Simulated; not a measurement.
## Structure search for Tm2SiO

Computed with DFT PBE, scalar-relativistic, plane waves, PAW, and for the lanthanide a 4f-in-core norm-conserving potential. All cells share a 690 eV cutoff and Γ-centred k meshes spaced at most about 0.3 Å⁻¹ (about 0.25 or finer for metals, 2π included). No spin polarisation.

Energies over the elements count from the elements' standard structures at the same level (O₂ as a molecule), with no fitted energy shifts.

Temperature and zero-point effects are left out. Larger cells and other orderings weren't all tried, so the list isn't exhaustive.

Invented guesses were relaxed alike, and ends that match in structure were merged. ΔE counts from the first row. Coordination counts Si or Tm atoms around O (for each partner element, those within 1.25 times its shortest distance or 1.15 times the sum of covalent radii, where it is the nearest in units of that sum or under 1.3; a plus sign parts groups by distance over the sum of covalent radii). The ends were matched against large subsets of the Crystallography Open Database and the Materials Project, so a missing match doesn't prove that a structure is unreported.

```json
{"#": "1", "reached from": "PrSi2Ru type (P2_1/m), changed on relaxing", "type and space group": "Cmcm (No. 63)", "atoms": "8", "Å³/atom": "18.3", "coordination": "O 5", "ΔE (meV/atom)": "0", "gap on mesh (eV)": "0.00", "in databases": "no match"}
{"#": "2", "reached from": "random cell", "type and space group": "P4/mmm (No. 123)", "atoms": "4", "Å³/atom": "19.7", "coordination": "O 4", "ΔE (meV/atom)": "18", "gap on mesh (eV)": "0.00", "in databases": "no match"}
{"#": "3", "reached from": "random cell", "type and space group": "C2/m (No. 12)", "atoms": "4", "Å³/atom": "18.0", "coordination": "O 2+4", "ΔE (meV/atom)": "166", "gap on mesh (eV)": "0.00", "in databases": "no match"}
```

The lowest: Space group Cmcm (No. 63), orthorhombic, a = 3.641 Å, b = 17.232 Å, c = 4.655 Å. Around Tm on its first site lie 4 O at 2.23–2.34 Å and 2 Si at 2.91 Å; Tm on its second site is surrounded by 1 O at 2.52 Å and 6 Si at 2.96–3.12 Å; Si is surrounded by 8 Tm at 2.91–3.12 Å; O has 4 Tm at 2.23–2.34 Å and 1 Tm at 2.52 Å. Its energy over the elements is −1.78 eV/atom. It lies below the elements, which doesn't yet make it stable against other compounds or structures. An observed structure of this formula, if there is one, may be missing.

```cif
data_structure
_symmetry_space_group_name_H-M 'Cmcm'
_symmetry_Int_Tables_number 63
_cell_length_a 3.6412
_cell_length_b 17.2319
_cell_length_c 4.6554
_cell_angle_alpha 90.000
_cell_angle_beta 90.000
_cell_angle_gamma 90.000
_cell_volume 292.10
loop_
_atom_site_label
_atom_site_type_symbol
_atom_site_symmetry_multiplicity
_atom_site_Wyckoff_symbol
_atom_site_fract_x
_atom_site_fract_y
_atom_site_fract_z
_atom_site_occupancy
Tm1 Tm 4 c 0.50000 0.79313 0.75000 1
Tm2 Tm 4 c 0.00000 0.57192 0.75000 1
Si1 Si 4 c 0.00000 0.92484 0.75000 1
O1 O 4 c 0.00000 0.71806 0.75000 1
```

The second: Space group P4/mmm (No. 123), tetragonal, a = 4.562 Å, c = 3.785 Å. Tm has 2 O at 2.28 Å and 4 Si at 2.96 Å; Si has 8 Tm at 2.96 Å; O has 4 Tm at 2.28 Å. Counting Si or Tm atoms around O, the first has O 5 and the second has O 4. Cells relaxed within their symmetry can be saddle points. Some types were kept out of the candidates beforehand, so the set may lack a known form.

The lanthanide is trivalent by construction, without f bands, f moments or other valences. The reference runs of the other elements, and any phases without the lanthanide, used 420 eV, which shifts energies against them by under 10 meV/atom. The lanthanide's reference is the lowest of its hcp, dhcp and fcc cells.
